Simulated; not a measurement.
Input file for the program:

Input:
```yaml
crystal:
  lattice:
    - [-4.7513922218, 4.7513922218, 4.7513922218]
    - [4.7513922218, -4.7513922218, 4.7513922218]
    - [4.7513922218, 4.7513922218, -4.7513922218]
  atoms:
    - { symbol: In, position: [0.25, 0.75, 0.5] }
    - { symbol: In, position: [0.75, 0.25, 0.5] }
    - { symbol: In, position: [0.5, 0.25, 0.75] }
    - { symbol: In, position: [0.5, 0.75, 0.25] }
    - { symbol: In, position: [0.75, 0.5, 0.25] }
    - { symbol: In, position: [0.25, 0.5, 0.75] }
    - { symbol: In, position: [0.0, 0.0, 0.3236735987] }
    - { symbol: In, position: [0.0, 0.0, 0.6763264013] }
    - { symbol: In, position: [0.0, 0.6763264013, 0.0] }
    - { symbol: In, position: [0.0, 0.3236735987, 0.0] }
    - { symbol: In, position: [0.6763264013, 0.6763264013, 0.6763264013] }
    - { symbol: In, position: [0.3236735987, 0.3236735987, 0.3236735987] }
    - { symbol: In, position: [0.6763264013, 0.0, 0.0] }
    - { symbol: In, position: [0.3236735987, 0.0, 0.0] }
    - { symbol: Pd, position: [0.6517489867, 0.6517489867, 0.0] }
    - { symbol: Pd, position: [0.3482510133, 0.3482510133, 0.0] }
    - { symbol: Pd, position: [0.0, 0.6517489867, 0.6517489867] }
    - { symbol: Pd, position: [0.0, 0.3482510133, 0.3482510133] }
    - { symbol: Pd, position: [0.6517489867, 0.0, 0.6517489867] }
    - { symbol: Pd, position: [0.3482510133, 0.0, 0.3482510133] }
kpoints:
  mp_grid: { grid: [6, 6, 6] }
hamiltonian:
  xc: r2scan
  pseudopotentials: { kind: paw }
scf:
  occupations: { method: gaussian, width: 0.1 }
relax:
  f_tol: 0.01
  max_steps: 60
  cell: { stress_tol: 0.008 }
output: { eigenvalues: true }
```

Output (shortened):

```
Pseudopotential: In, paw, valence charge 13
Pseudopotential: Pd, paw, valence charge 18
Functional definition: r2SCAN
Crystal: 20 atoms, lattice volume = 429.065 Å³
Basis set: ecut = 500 eV, 10889 PW (Γ), exchange–correlation on 256×256×256 points (64 copies of the dense FFT grid, shifted against one another)
Bands: 174, of which v1, the nominal top of the filled ones, is band 145 counted from 1 (144 counted from 0)
Symmetry: 48 space group operations
Space group: Im-3m (ITA 229), of the structure as read, at distance tolerance 7.5e-5 Å
k-points: 16 of 216
SCF 1 converged in 8 iterations: F = -120489.133638 eV  dr2 = 6.99e-8
relax step   1: F+E_penalty+E_count = -120489.13363838 eV  Δ(F+E_penalty+E_count) = +0.000e0 eV  max|allowed force component| = 2.785e-2 eV/Å  Δτ_max = 0.0000 Å  P = -0.094 GPa  Ω = 429.065 Å³  (8 SCF iters, dr2 threshold 1.00e-7 eV, accepted)
Crystal: 20 atoms, lattice volume = 427.489 Å³
Basis set: ecut = 500 eV, 10833 PW (Γ), exchange–correlation on 256×256×256 points (64 copies of the dense FFT grid, shifted against one another)
SCF 2 converged in 9 iterations: F = -120489.131436 eV  dr2 = 1.04e-8
relax step   2: F+E_penalty+E_count = -120489.13143573 eV  Δ(F+E_penalty+E_count) = +2.203e-3 eV  max|allowed force component| = 5.817e-2 eV/Å  Δτ_max = 0.0136 Å  P = +0.173 GPa  Ω = 427.489 Å³  energy of the carried Pulay correction = +7.035e-4 eV  (9 SCF …
Crystal: 20 atoms, lattice volume = 428.514 Å³
SCF 3 converged in 12 iterations: F = -120489.135114 eV  dr2 = 2.88e-12
relax step   3: F+E_penalty+E_count = -120489.13511365 eV  Δ(F+E_penalty+E_count) = -1.475e-3 eV  max|allowed force component| = 6.834e-4 eV/Å  Δτ_max = 0.0046 Å  P = -0.004 GPa  Ω = 428.514 Å³  energy of the carried Pulay correction = +2.454e-4 eV  (12 SCF iters, accepted)
Crystal: 20 atoms, lattice volume = 428.514 Å³
Basis set: ecut = 500 eV, 10833 PW (Γ), exchange–correlation on 240×240×240 points (64 copies of the dense FFT grid, shifted against one another)
SCF 4 converged in 5 iterations: F = -120489.134851 eV  dr2 = 2.16e-12
relax step   4: F+E_penalty+E_count = -120489.13485100 eV  Δ(F+E_penalty+E_count) = +2.627e-4 eV  max|allowed force component| = 6.829e-4 eV/Å  Δτ_max = 0.0000 Å  P = -0.005 GPa  Ω = 428.514 Å³  stress off target by 5.02e-3 GPa  SCF on the basis re-selected …
SCF converged after 5 iterations
Stability not checked: this state was not tested for a lower state beside it, because too few of the mixer's solves of this state at the end of the SCF gave a …
Free energy (F): -120489.134851 eV
Harris-Foulkes:  -120489.134851 eV  (|F-HF|=1.46e-11)
Internal energy: -120489.117283 eV  (E = F + TS)
E sigma→0 (E₀):  -120489.126067 eV
Entropy (-TS):   -0.017568 eV (-0.878 meV/atom)
Fermi energy:    12.993944 eV
--- Per-component energies (eV) ---
  E_band       = -1671.430969
  E_kinetic    = 6496.156348
  E_local      = -29826.724464  (includes V_loc(G=0)·N_el)
  E_nonlocal   = 6440.957381
  E_hartree    = 12180.953615
  E_xc         = -3784.606236
  E_vxc        = -2907.536122  (∫ρ·V_xc dr)
  E_paw        = -81202.010429  (= ΣΔE_a)
  E_vpaw       = -6446.692983  (= ΣTr[D̂ρ^β])
  E_aug_tail   = 0.000777  (compensation charges beyond the density's cutoff)
  E_vtau       = 210.500916  (kinetic-family band-sum trace: ∫τ·v_τ [+ j·A + Jᵃ·Aᵃ] dr)
  E_ewald      = -30804.649397
  E_core_change = 10.805122  (= ΣΔE_core)
  E_smearing   = -0.017568  (= −TS)
  E_closure    = 0.000000  (closes the sum)
  Σ components = -120489.134851   (vs F -120489.134851, Δ=0.00e0)
--- Forces (eV/Å), atoms counted from 1 ---
  atom   1  In     0.00000000     0.00000000     0.00000000
  atom   2  In     0.00000000     0.00000000     0.00000000
  atom   3  In     0.00000000     0.00000000     0.00000000
  atom   4  In     0.00000000     0.00000000     0.00000000
  atom   5  In     0.00000000     0.00000000     0.00000000
  atom   6  In     0.00000000     0.00000000     0.00000000
  atom   7  In     0.00036302     0.00036302    -0.00036302
  atom   8  In    -0.00036302    -0.00036302     0.00036302
  atom   9  In    -0.00036302     0.00036302    -0.00036302
  atom  10  In     0.00036302    -0.00036302     0.00036302
  atom  11  In    -0.00036302    -0.00036302    -0.00036302
  atom  12  In     0.00036302     0.00036302     0.00036302
  atom  13  In     0.00036302    -0.00036302    -0.00036302
  atom  14  In    -0.00036302     0.00036302     0.00036302
  atom  15  Pd     0.00000000     0.00000000     0.00068289
  atom  16  Pd     0.00000000     0.00000000    -0.00068289
  atom  17  Pd     0.00068289     0.00000000     0.00000000
  atom  18  Pd    -0.00068289     0.00000000     0.00000000
  atom  19  Pd     0.00000000     0.00068289     0.00000000
  atom  20  Pd     0.00000000    -0.00068289     0.00000000
  max |Σ_I F_I| component: 1.59e-17 eV/Å
--- Stress (GPa, compression-positive) ---
       -0.005019       0.000000       0.000000
        0.000000      -0.005019       0.000000
        0.000000       0.000000      -0.005019
  P = ⅓ Tr σ = -0.0050 GPa (-0.050 kbar)
--- Band table (eV; the first three rows and the last of 16) ---
  k-point 0: bands = ["-74.2753", "-74.2752", "-74.2752", "-74.2701", "-74.2701", "-74.2701", "-39.2102", "-39.2097", "-39.2097", "-39.1866", "-39.1866", "-39.1866", "-39.1863", "-39.1863", "-39.1863", "-39.1797", "-39.1797", "-39.1797", "-39.1795", …
  k-point 1: bands = ["-74.2753", "-74.2752", "-74.2752", "-74.2701", "-74.2701", "-74.2701", "-39.2101", "-39.2097", "-39.2097", "-39.1866", "-39.1866", "-39.1865", "-39.1863", "-39.1863", "-39.1863", "-39.1797", "-39.1797", "-39.1797", "-39.1796", …
  k-point 2: bands = ["-74.2753", "-74.2753", "-74.2752", "-74.2701", "-74.2701", "-74.2701", "-39.2100", "-39.2098", "-39.2097", "-39.1866", "-39.1865", "-39.1865", "-39.1864", "-39.1863", "-39.1863", "-39.1797", "-39.1796", "-39.1796", "-39.1796", …
  k-point 15: bands = ["-74.2753", "-74.2753", "-74.2753", "-74.2701", "-74.2701", "-74.2701", "-39.2099", "-39.2099", "-39.2098", "-39.1867", "-39.1867", "-39.1867", "-39.1862", "-39.1862", "-39.1862", "-39.1797", "-39.1797", "-39.1797", "-39.1796", …
--- Relaxed structure (3 steps of the walk, 2 accepted, 1 SCFs on fresh bases) ---
  F+E_penalty+E_count = -120489.13485100 eV   max|allowed force component| = 6.829e-4 eV/Å   (the final SCF, on the basis selected at the relaxed cell)
  cell:  # Å, volume = 428.5144 Å³
    - [-4.749360405519933, 4.749360405519933, 4.749360405519933]
    - [4.749360405519933, -4.749360405519933, 4.749360405519933]
    - [4.749360405519933, 4.749360405519933, -4.749360405519933]
  atoms:
    - { symbol: In, position: [0.25000000000000006, 0.7500000000000002, 0.5000000000000001] }
    - { symbol: In, position: [0.7500000000000002, 0.25000000000000006, 0.5000000000000001] }
    - { symbol: In, position: [0.5000000000000001, 0.25000000000000006, 0.7500000000000002] }
    - { symbol: In, position: [0.5000000000000001, 0.7500000000000002, 0.25000000000000006] }
    - { symbol: In, position: [0.7500000000000002, 0.5000000000000001, 0.25000000000000006] }
    - { symbol: In, position: [0.25000000000000006, 0.5000000000000001, 0.7500000000000002] }
    - { symbol: In, position: [0.0, 0.0, 0.3242303206529757] }
    - { symbol: In, position: [0.0, 0.0, 0.6757696793470244] }
    - { symbol: In, position: [0.0, 0.6757696793470244, 0.0] }
    - { symbol: In, position: [0.0, 0.3242303206529757, 0.0] }
    - { symbol: In, position: [0.6757696793470244, 0.6757696793470244, 0.6757696793470244] }
    - { symbol: In, position: [0.3242303206529757, 0.3242303206529757, 0.3242303206529757] }
    - { symbol: In, position: [0.6757696793470244, 0.0, 0.0] }
    - { symbol: In, position: [0.3242303206529757, 0.0, 0.0] }
    - { symbol: Pd, position: [0.6520221673967441, 0.6520221673967441, 0.0] }
    - { symbol: Pd, position: [0.347977832603256, 0.347977832603256, 0.0] }
    - { symbol: Pd, position: [0.0, 0.6520221673967441, 0.6520221673967441] }
    - { symbol: Pd, position: [0.0, 0.347977832603256, 0.347977832603256] }
    - { symbol: Pd, position: [0.6520221673967441, 0.0, 0.6520221673967441] }
    - { symbol: Pd, position: [0.347977832603256, 0.0, 0.347977832603256] }
```

Cost: very roughly 6 core-minutes on shared cores.

The first step of the workflow began from a Materials Project structure, measured or hypothetical; the Crystallography Open Database copy checked does not list it. Its standing as an ambient phase is unchecked. The cell was relaxed with r²SCAN under the symmetry of its start; its stability against distortions is not shown here. The run is not spin-polarised. Scalar-relativistic: spin–orbit coupling is off unless named, which matters more the heavier the elements.

Potentials: the later of the program's two PAW sets.

The program is a plane-wave DFT code.
